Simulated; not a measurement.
Sr2NCl in 4 trial structures

Sr2NCl was placed in 4 structures, taken from a database of computed structures, borrowed from other compounds or built from prototypes, and relaxed with PBEsol and then r2SCAN+rVV10, symmetry kept. Energies are static, from a final single point; gaps are the least over its mesh and special points. Computed values for non-magnetic cells; some structures come from databases, others from prototypes and may be hypothetical.

| start | ends in | volume (Å³/atom) | energy, r2SCAN+rVV10 (meV/atom) | gap, r2SCAN+rVV10 (eV) | shaken (PBEsol) |
| --- | --- | --- | --- | --- | --- |
| Cd2TeSe type (No. 156) | P3m1 | 29.64 | 424 | 0.24 | falls 347 meV |
| K2PAu type (No. 63) | Cmcm | 24.64 | 633 | 0.08 | falls 593 meV |
| Na2CuP type (No. 63) | Cmcm | 28.52 | 458 | 0.36 | falls 403 meV |
| database cell R-3m (4 atoms) | R-3m | 22.67 | 0 | 2.13 | returns (8 atoms) |

Energies count from the lowest cell; the last column tells what a randomly displaced small cell does when relaxed without symmetry, which tests only the distortions that fit it.

Of the symmetric cells the lowest is the one started from database cell R-3m (4 atoms), which ends in R-3m (No. 166), 424 meV an atom below the next (Cd2TeSe type (No. 156)). With PBEsol some shaken cells land within 15 meV an atom of the lowest symmetric one. Other structures, not tried here, could lie lower.

The falls are PBEsol's, in meV an atom on the shaken cell's own mesh; a cell that falls isn't a minimum, and its place in the table may change once it distorts.

The cells in order of energy (the first three):
- database cell R-3m (4 atoms): R-3m, 22.67 Å³ an atom. Around Sr lie 3 N at 2.61 Å and 3 Cl at 3.11 Å; around N lie 6 Sr at 2.61 Å; around Cl lie 6 Sr at 3.11 Å.
- Cd2TeSe type (No. 156): P3m1, 29.64 Å³ an atom. Sr has 3 N at 2.56 Å and 1 Cl at 3.09 Å; Sr has 1 N at 2.26 Å and 3 Cl at 2.88 Å; N has 4 Sr at 2.26–2.56 Å; Cl has 4 Sr at 2.88–3.09 Å.
- Na2CuP type (No. 63): Cmcm, 28.52 Å³ an atom. Sr has 2 N at 2.43 Å and 2 Cl at 2.89–3.01 Å; N has 4 Sr at 2.43 Å; Cl has 4 Sr at 2.89–3.01 Å.

The lowest symmetric cell:
```xyz
4
Lattice="1.9353 1.1173 6.9906 -1.9353 1.1173 6.9906 0.0000 -2.2347 6.9906" Properties=species:S:1:pos:R:3 pbc="T T T"
Sr    0.0000    0.0000   16.1374
Sr    0.0000    0.0000    4.8343
N     0.0000    0.0000   10.4859
Cl    0.0000    0.0000    0.0000
```

Wall times with 4 to 8 atoms in the input: r2SCAN+rVV10 single point (4 runs), 10 to 66 s each; PBEsol relaxation (8 runs), 14 s to 13 min each; r2SCAN+rVV10 relaxation (4 runs), 42 s to 2.7 min each. They ran on 2 to 4 threads of various Arm Neoverse and Intel Xeon processors. Launch command of the longest: `dft run input.yaml --threads 2 --pin off --max-ram 2211MiB --backend cpu --events-out ev --progress --plain --runs-dir out`. Each time covers all that its run computed. The hosts were shared, and the program was a development build.
